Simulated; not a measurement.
La:
```cif
data_La2
_chemical_formula_sum 'La2'
_space_group_name_H-M_alt 'P63/mmc'
_space_group_IT_number 194
_space_group_name_Hall '-P 6c 2c'
_cell_length_a 3.57408
_cell_length_b 3.57408
_cell_length_c 5.90496
_cell_angle_alpha 90.000
_cell_angle_beta 90.000
_cell_angle_gamma 120.000
loop_
_atom_site_label
_atom_site_type_symbol
_atom_site_symmetry_multiplicity
_atom_site_Wyckoff_symbol
_atom_site_fract_x
_atom_site_fract_y
_atom_site_fract_z
_atom_site_occupancy
La1 La 2 c 0.33333 0.66667 0.25000 1
```

Relaxed at zero pressure with LDA in a plane-wave PAW code.

Problem. The volume is lowered by 3 % and shape and atoms relax at that volume. What pressure results, and how do the axes share the change?

Solution. 0.8 GPa; a -1.2 %, b -1.2 %, c -0.7 %; the energy rises by 2 meV/atom.

Problem. Give the new structure.

Solution. 
Space group P6₃/mmc (No. 194); a = b = 3.5329 Å, c = 5.8622 Å, α = β = 90.00°, γ = 120.00°

| atom | site | symmetry | x | y | z |
|---|---|---|---|---|---|
| La | 2c | -6m2 | 0.3333 | 0.6667 | 0.2500 |

The phase is kept; no other phase was compared at this pressure.

Space group P6_3/mmc (hcp (Mg type)). The workflow started from an entry of the Crystallography Open Database (COD). Its sites differ from those of the usual phase in this space group: another stacking or structure type. Symmetry was held in the LDA relaxation; its stability against distortions is not shown here. Axis ratios of metals converge slowly with the k-mesh, so a and c are less sure than the volume. Spin–orbit coupling is left out wherever it is not named.

Potentials: the earlier of the program's two PAW sets. The files were generated under PBE; for other functionals the program regenerates the frozen cores, and for LDA and PBEsol the local potential too.
